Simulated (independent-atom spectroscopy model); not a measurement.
# X-ray reflectivity of Ir / Si

Model calculation of the specular X-ray reflectivity by Parratt recursion with Névot-Croce roughness and Henke factors; no beam divergence or background; θ is the grazing angle of incidence, not 2θ. Photon energy 8047.8 eV; layers from the top.

```
layer  density (g/cm³)  thickness (nm)  roughness of its top (nm)
   Ir            21.53            1.69                       0.28
   Si             2.33       substrate                       0.15
```

```
θ (°)  log₁₀ R
  0.1    -0.02
 0.15    -0.04
  0.2    -0.06
 0.25    -0.27
  0.3    -0.44
 0.35    -0.57
  0.4    -0.68
 0.45    -0.78
  0.5    -0.88
 0.55    -0.96
  0.6    -1.05
 0.65    -1.13
  0.7    -1.21
 0.75    -1.28
  0.8    -1.35
 0.85    -1.43
  0.9    -1.50
 0.95    -1.57
    1    -1.63
 1.05    -1.70
  1.1    -1.77
 1.15    -1.84
  1.2    -1.91
 1.25    -1.98
  1.3    -2.05
 1.35    -2.12
  1.4    -2.19
 1.45    -2.26
  1.5    -2.33
 1.55    -2.41
  1.6    -2.49
 1.65    -2.56
  1.7    -2.64
 1.75    -2.73
  1.8    -2.81
 1.85    -2.90
  1.9    -2.99
 1.95    -3.09
    2    -3.19
 2.05    -3.29
  2.1    -3.40
 2.15    -3.52
  2.2    -3.65
 2.25    -3.78
  2.3    -3.92
 2.35    -4.08
  2.4    -4.26
 2.45    -4.46
  2.5    -4.68
 2.55    -4.94
```

The reflectivity stays below one half from 0.3° on. Away from its ends the grid shows no minima deeper than 0.02 in log₁₀ R, and log₁₀ R is -4.9 at 2.55°.
